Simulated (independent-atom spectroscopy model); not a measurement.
Angle-resolved photoemission from 28 nm SnO₂ on Si

Calculated: angle-resolved photoelectron peak ratio of a uniform film on a substrate, with effective attenuation lengths from TPP-2M inelastic mean free paths (nominal band gaps) corrected for elastic scattering by the single-scattering albedo, Dirac-Hartree-Slater cross sections, magic-angle geometry in the dipole approximation. Angles are from the surface normal. Film SnO₂ (6.56 g/cm³) on Si (2.33 g/cm³), photon energy 9251.7 eV, peaks Sn 2p3/2 (film) and Si 1s (substrate).

Attenuation lengths: 6.39 nm for the film peak in the film, 8.57 nm for the substrate peak in the film and 12.1 nm in the substrate.

The ratio is R = R∞·[1 − exp(−d/(L_f cos θ))]/exp(−d/(L_s cos θ)), with L_f and L_s the first two lengths and R∞ = 1.835 the ratio of the bulk signals, which holds the third.

```csv
emission angle (°),film/substrate ratio
0,47.5
10,50.0
20,58.8
30,79.2
40,130
45,186
50,295
```
